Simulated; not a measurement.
Relaxed PbS (rock salt):

```xyz
4
Lattice="0.0000 5.9027 5.9027 2.9514 0.0000 2.9514 2.9514 2.9514 0.0000" Properties=species:S:1:pos:R:3 pbc="T T T"
Pb     2.9514     2.9514     2.9514
Pb     2.9514     5.9027     5.9027
S      0.0000     0.0000     0.0000
S      2.9514     5.9027     2.9514
```

A phonon eigenvector at L = (0.5, 0.0, 0.0) is frozen into this cell: atom i moves by Q times the vector below, so Q is the largest atomic displacement, in Å. The cell is held. (q is in reciprocal vectors of the primitive cell; the cell shown is doubled to hold the pattern.)

| atom | x | y | z |
|---|---|---|---|
| Pb1 | -0.577 | 0.577 | 0.577 |
| Pb2 | 0.577 | -0.577 | -0.577 |

Atoms not listed stay in place.

Level of theory: PBEsol (plane waves to 420 eV, PAW, scalar-relativistic). k mesh 5×10×10 (Γ-centred), Fermi-Dirac smearing 0.05 eV. The energy includes the smearing's −TS. PbS was relaxed with its symmetry unable to fall. Spin-orbit coupling is left out, though Pb is heavy. The relaxation of PbS began in P3_121 and ended in this group. ΔE is measured from the undisplaced structure.

```
Q (Å)   ΔE (meV/cell)
------  -------------
-0.180          277.9
-0.150          193.5
-0.120       withheld
-0.090           69.9
-0.060           31.1
-0.030            7.8
0.000             0.0
0.030             7.8
0.060            31.1
0.090            69.9
0.120        withheld
0.150           193.5
0.180           277.9
```

### Question
Fit an even polynomial form (powers 2, 4) to the given rows and predict ΔE at Q = -0.120.

### Answer
Least squares on the 11 given rows: ΔE = (8649)·Q² + (-2223)·Q⁴, in meV/cell with Q in Å; root-mean-square residual 0.01 meV/cell. At -0.120 the fit gives 124.1 meV/cell; the calculation gives 124.1 meV/cell, the same to the digits shown. The quadratic term alone would give 124.5 meV/cell.

(For displaced atoms, the force is minus the slope of the energy, and its curvature is a force constant, which sets phonon frequencies.)
